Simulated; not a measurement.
As₃Ir in space group Im-3 (No. 204; Ir on 8c, As on 24g) at seven volumes, DFT-LDA with PAW potentials, atoms relaxed at each in a fixed cubic cell. One row is withheld.

```
V (Å³/atom)  P (GPa)
-----------  -------
17.058         17.79
17.620         10.82
18.182          4.95
18.745          0.01
19.307         -4.15
19.869         -7.61
20.432             ?
```

Q: Fit the shown pressures and predict the withheld one.

A: P = (3/2)B₀(x^(7/2) − x^(5/2))[1 + (3/4)(B′ − 4)(x − 1)] with x = (V₀/V)^(2/3). Least squares on the six rows gives V₀ = 18.746 Å³/atom, B₀ = 150 GPa, B′ = 4.77. At V = 20.432, x = 0.9442 and P = -10.53 GPa. The run itself gave -10.54 GPa.

The workflow started from an entry of the Crystallography Open Database (COD). Its standing as an ambient phase is unchecked. Symmetry was held in the LDA relaxation; of distortions, only those at the zone centre were tested. No spin polarisation was allowed. Spin–orbit coupling is left out wherever it is not named.

Potentials: the later of the program's two PAW sets.
